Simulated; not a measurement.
Q: Bulk modulus by a P(V) fit from PBEsol minus that from r²SCAN (% of the latter), each on its own relaxed cell (plane waves, PAW; no spin–orbit coupling, no Hubbard U), over 12 phases of the class «sulfides, selenides and tellurides»: what sign and size do you expect?

A: Mean 3 %, median 3 %, mean absolute 4 %; eight in ten lie between 0 and 7 %, and 75 % are above zero.

Some cases that may be named, with their rank among the 12 from the lowest: MgS, rock salt -2 % (rank 1); BeS, wurtzite 0 % (rank 2); ZnS, NiAs type 1 % (rank 4); TeMo, CsCl type 7 % (rank 11); TePt, CsCl type 11 % (rank 12).

The phases are those computed here (of each formula those with measured values and the lowest at some level), not a balanced benchmark, and neither functional is the truth. Pairs that end in unlike spin orders or unlike minima (c/a over 6 % apart, 30 % for weakly bound crystals), magnets with 4f shells, solids of gases and phases set aside for tests are left out.

Typed or built starts, not in the databases checked: BeS, wurtzite; ZnS, NiAs type; TeMo, CsCl type; TePt, CsCl type. Not the usual ambient phase: BeS, wurtzite (zinc blende is); ZnS, NiAs type. Hypothetical structures: TeMo, CsCl type; TePt, CsCl type. All cells were relaxed under the symmetry of their starts (and spin orders); stability against distortions was not tested throughout. Named crystals with no word on spin ran without spin polarisation. Spin–orbit coupling is left out wherever it is not named.

Potentials: the earlier of the program's two PAW sets. The files were generated under PBE; for other functionals the program regenerates the frozen cores, and for LDA and PBEsol the local potential too.

The program is a plane-wave DFT code.
